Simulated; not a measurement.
Problem. NbN (NiAs type, P6_3/mmc) is relaxed with plane-wave PAW PBE. What lattice parameters of the conventional cell result?

Solution. a = 2.983 Å, c = 5.568 Å.

Problem. Is it a metal or does it have a gap at this level?

Solution. No gap at this level.

The first step of the workflow began from a Materials Project structure, measured or hypothetical; the Crystallography Open Database files this formula in space group No. 194, but the cells were not matched. It is not the phase usual at ambient conditions (space group No. 225). The cell was relaxed with PBE under the symmetry of its start; of distortions, only those at the zone centre were tested. No spin polarisation was allowed. Spin–orbit coupling is left out wherever it is not named.

Potentials: the later of the program's two PAW sets.
